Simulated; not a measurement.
One stationary structure of TaN. All values below come from PBEsol (plane waves to 420 eV, PAW, scalar-relativistic).

```xyz
6
Lattice="5.2887 0.0000 0.0000 -2.6444 4.5802 0.0000 0.0000 0.0000 3.1046" Properties=species:S:1:pos:R:3 pbc="T T T"
Ta     2.6444     0.0000     0.0000
Ta     1.3222     2.2901     0.0000
Ta    -1.3222     2.2901     0.0000
N      0.0000     0.0000     0.0000
N      0.0000     3.0535     1.5523
N      2.6444     1.5267     1.5523
```

**Question.** Find the space group and the Wyckoff positions (tolerance 0.01 Å).

**Answer.** Space group P6/mmm (No. 191); a = 5.2887 Å, b = 5.2887 Å, c = 3.1046 Å, α = 90.00°, β = 90.00°, γ = 120.00°

```json
[
 {"atom": "Ta", "site": "3f", "symmetry": "mmm", "x": "0.0000", "y": "0.5000", "z": "0.0000"},
 {"atom": "N", "site": "1a", "symmetry": "6/mmm", "x": "0.0000", "y": "0.0000", "z": "0.0000"},
 {"atom": "N", "site": "2d", "symmetry": "-6m2", "x": "0.3333", "y": "0.6667", "z": "0.5000"}
]
```

**Question.** Give the shortest distances between elements (the closest pairs, up to four, under 3.6 Å).

**Answer.** N–Ta 2.18 Å; Ta–Ta 2.64 Å; N–N 3.05 Å.

```yaml
volume_per_atom: 12.53 Å³
band_gap: zero (metallic)
Density of states at the Fermi level: about 0.72 states/eV/atom (0.05 eV Fermi–Dirac broadening, 10×10×15 k-mesh)
```

No spin polarisation in the result.

The run could not lose the symmetry of its start.

All atoms sit on sites fixed by symmetry, so only the cell could relax.

The first start was generated by placing the elements on the sites of a structure type. The structure is hypothetical. A measured structure of TaN has been described in the same space group, P6/mmm (No. 191), but with the elements swapped: Ta on 1a and 2d, N on 3f. Another known form has space group No. 225.
